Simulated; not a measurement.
Crystals of one structure type (anti-perovskite), relaxed and computed with DFT-PBE with PAW potentials.

```csv
crystal,a (Å),ΔH_f (eV/atom),B₀ by P(V) fit (GPa),"spin order, net moment (μB/atom)"
InMo3C,4.214,0.17,222,not spin-polarised
InMo3N,?,?,?,moments vanished
SnMo3N,4.180,-0.08,236,moments vanished
InIr3N,4.160,0.57,237,moments vanished
InPt3N,4.260,0.39,182,not spin-polarised
```

Question: Some entries are withheld; supply them.

Answer: 
- InMo3N, a (Å): 4.180
- InMo3N, ΔH_f (eV/atom): -0.05
- InMo3N, B₀ by P(V) fit (GPa): 230

Typed or built starts, not in the databases checked: InMo3C, anti-perovskite; InMo3N, anti-perovskite; SnMo3N, anti-perovskite; InIr3N, anti-perovskite; InPt3N, anti-perovskite. Began spin-polarised and lost the moments: InMo3N, anti-perovskite; SnMo3N, anti-perovskite; InIr3N, anti-perovskite. All cells were relaxed under the symmetry of their starts (and spin orders); stability against distortions was not tested throughout. Named crystals with no word on spin ran without spin polarisation. Spin–orbit coupling is left out wherever it is not named.

Potentials: the earlier of the program's two PAW sets.

Formation energies count from the lowest solids of the elements computed at the same level, not from gases.
